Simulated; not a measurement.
According to the unnamed program at the r²SCAN level (PAW), V in the diamond structure (Fd-3m) relaxes to a = 5.682 Å. V has 4 nearest neighbours from 2.46 Å (tetrahedral).

Electronic character: metallic (no gap). The magnetic state found is ferromagnetic.

The start of the workflow was typed in or built on a structure type; neither database checked (COD, Materials Project) lists it. It is not the phase usual at ambient conditions (space group No. 229). The cell was relaxed with r²SCAN under the symmetry of its start; whether a distortion lowers the energy is not shown. Magnetic state: ferromagnetic, chosen from 4 collinear starts compared on coarse meshes (ties went to the first, and starts can fall back to one state), not a proven ground state. Other orbital occupations within this spin state were not tried.

Potentials: the later of the program's two PAW sets.
